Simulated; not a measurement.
The relaxed structure here is a generated cell of B: the first start was made by a random draw of sites in a space group, and the end was not matched to a known phase here, so it may be hypothetical.

One stationary structure of B. Calculation: r2SCAN (plane waves to 500 eV, PAW, scalar-relativistic).

```cif
data_B4
_chemical_formula_sum 'B4'
_space_group_name_H-M_alt 'P 1'
_space_group_IT_number 1
_cell_length_a 3.26907
_cell_length_b 3.26907
_cell_length_c 3.39609
_cell_angle_alpha 90.000
_cell_angle_beta 90.000
_cell_angle_gamma 119.521
loop_
_space_group_symop_operation_xyz
  'x, y, z'
loop_
_atom_site_label
_atom_site_type_symbol
_atom_site_fract_x
_atom_site_fract_y
_atom_site_fract_z
_atom_site_occupancy
B1 B 0.50000 0.50000 0.25456 1
B2 B 0.00000 0.50000 0.00000 1
B3 B 0.50000 0.00000 0.00000 1
B4 B 0.50000 0.50000 0.74544 1
```

Question: Determine the symmetry and give the standard cell with its independent sites.

Answer: Space group Cmmm (No. 65); a = 3.293 Å, b = 5.648 Å, c = 3.396 Å, α = 90.00°, β = 90.00°, γ = 90.00°

| atom | site | symmetry | x | y | z |
|---|---|---|---|---|---|
| B | 4l | mm2 | 0.0000 | 0.5000 | 0.2546 |
| B | 4e | ..2/m | 0.2500 | 0.2500 | 0.0000 |

Question: Give the shortest distances between elements (the closest pairs, up to four, under 3.6 Å).

Answer: B–B 1.65 Å.

```yaml
volume_per_atom: 7.90 Å³
band_gap: no gap (metallic)
Density of states at the Fermi level: about 0.13 states/eV/atom (0.05 eV Fermi–Dirac broadening, 16×16×14 k-mesh)
```

No spin polarisation in the result.

The run could not lose the symmetry of its start: the end is stationary, and may be a saddle point rather than a minimum.
